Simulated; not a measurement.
AcI (space group P6_3/mmc, from a cell of LaI)

Computed with an electronic-structure code (plane waves, PAW, 600 eV cutoff): LDA, scalar-relativistic, no spin polarisation, 10×10×4 k-mesh, Gaussian smearing of 0.05 eV; PAW files: the program's generated set soft_2.

Space group P6_3/mmc (No. 194). a = 3.955 Å, b = 3.955 Å, c = 10.095 Å, α = 90.00°, β = 90.00°, γ = 120.00°
```
atom  site  symmetry       x       y       z
  Ac    2a      -3m.  0.0000  0.0000  0.0000
   I    2c      -6m2  0.3333  0.6667  0.2500
```

The structure was built from a prototype; whether the compound forms in it isn't claimed.

Task: Which orbitals carry the states at the Fermi level, and how many states are there?

Result: Within 0.1 eV of it: Ac 6d 79 %, Ac 5f 10 % (shares among the projected shells). The Fermi level sits on a steep edge: the density of states is 0.9, 1.5 and 1.9 states/eV per cell at −0.1, 0 and +0.1 eV.

Density of states (tetrahedra, averaged over 0.3 eV; states/eV per cell of 4 atoms; energy in eV from the Fermi level; projections on Löwdin-orthogonalised atomic orbitals, summed over sites):

| E | total | Ac 6d | Ac 5f | I 5p | Ac 7s | I 5s |
| --- | --- | --- | --- | --- | --- | --- |
| -7.30 | 0.0 | 0.0 | 0.0 | 0.0 | 0.0 | 0.0 |
| -7.00 | 0.3 | 0.1 | 0.0 | 0.2 | 0.0 | 0.0 |
| -6.70 | 1.4 | 0.3 | 0.0 | 0.9 | 0.1 | 0.0 |
| -6.40 | 2.7 | 0.4 | 0.1 | 1.9 | 0.2 | 0.0 |
| -6.10 | 4.8 | 0.7 | 0.2 | 3.4 | 0.4 | 0.0 |
| -5.80 | 5.9 | 1.0 | 0.2 | 4.2 | 0.3 | 0.0 |
| -5.50 | 4.1 | 0.7 | 0.1 | 3.0 | 0.1 | 0.0 |
| -5.20 | 4.3 | 0.5 | 0.2 | 3.4 | 0.1 | 0.0 |
| -4.90 | 3.8 | 0.3 | 0.2 | 3.1 | 0.0 | 0.0 |
| -4.60 | 3.7 | 0.4 | 0.1 | 3.1 | 0.0 | 0.0 |
| -4.30 | 3.9 | 0.4 | 0.1 | 3.3 | 0.0 | 0.0 |
| -4.00 | 3.2 | 0.3 | 0.1 | 2.7 | 0.0 | 0.0 |
| -3.70 | 1.8 | 0.1 | 0.1 | 1.6 | 0.0 | 0.0 |
| -3.40 | 0.2 | 0.0 | 0.0 | 0.2 | 0.0 | 0.0 |
| -3.10 | 0.0 | 0.0 | 0.0 | 0.0 | 0.0 | 0.0 |
| -2.80 | 0.0 | 0.0 | 0.0 | 0.0 | 0.0 | 0.0 |
| -2.50 | 0.1 | 0.0 | 0.0 | 0.0 | 0.0 | 0.0 |
| -2.20 | 0.2 | 0.1 | 0.0 | 0.0 | 0.1 | 0.0 |
| -1.90 | 0.3 | 0.2 | 0.0 | 0.0 | 0.1 | 0.0 |
| -1.60 | 1.3 | 1.0 | 0.0 | 0.0 | 0.2 | 0.0 |
| -1.30 | 3.2 | 2.6 | 0.1 | 0.1 | 0.3 | 0.0 |
| -1.00 | 2.8 | 2.2 | 0.1 | 0.1 | 0.2 | 0.0 |
| -0.70 | 2.4 | 1.9 | 0.2 | 0.1 | 0.2 | 0.0 |
| -0.40 | 2.2 | 1.7 | 0.1 | 0.1 | 0.1 | 0.0 |
| -0.10 | 1.1 | 0.9 | 0.1 | 0.0 | 0.0 | 0.0 |
| 0.20 | 2.6 | 1.8 | 0.4 | 0.1 | 0.2 | 0.0 |
| 0.50 | 3.4 | 2.2 | 0.5 | 0.1 | 0.3 | 0.0 |
| 0.80 | 3.8 | 2.2 | 0.6 | 0.1 | 0.4 | 0.1 |
| 1.10 | 3.7 | 2.2 | 0.6 | 0.1 | 0.4 | 0.1 |
| 1.40 | 6.3 | 3.8 | 1.0 | 0.2 | 0.5 | 0.2 |
| 1.70 | 6.5 | 4.0 | 1.0 | 0.3 | 0.4 | 0.3 |
| 2.00 | 4.8 | 2.4 | 1.1 | 0.2 | 0.3 | 0.1 |
| 2.30 | 6.2 | 2.8 | 1.8 | 0.4 | 0.4 | 0.1 |
| 2.60 | 6.4 | 2.8 | 2.2 | 0.4 | 0.2 | 0.1 |
| 2.90 | 6.2 | 2.3 | 2.5 | 0.4 | 0.3 | 0.1 |
| 3.20 | 8.0 | 2.2 | 4.1 | 0.5 | 0.3 | 0.1 |
| 3.50 | 9.1 | 1.8 | 5.8 | 0.4 | 0.2 | 0.1 |
| 3.80 | 9.0 | 1.7 | 5.9 | 0.4 | 0.2 | 0.1 |
| 4.10 | 10.4 | 1.8 | 7.0 | 0.6 | 0.2 | 0.1 |
| 4.40 | 12.1 | 1.4 | 9.6 | 0.4 | 0.1 | 0.1 |

A formal count (Ac³⁺, I⁻) leaves 2 electrons a formula unit beyond the anions' closed shells. They go into the bands above the anion p states, which fits the metal found.

Spin–orbit coupling, which matters for such heavy elements, is left out.

Cost: the LDA single point behind this (4 atoms in its input) needed 84 s (wall time) on 4 threads of Arm Neoverse N1. The command was `dft run input.yaml --threads 4 --pin off --max-ram 4096MiB --backend cpu --events-out ev --progress --plain --runs-dir out`. The host was shared, so the time is rough. The program was a development build.
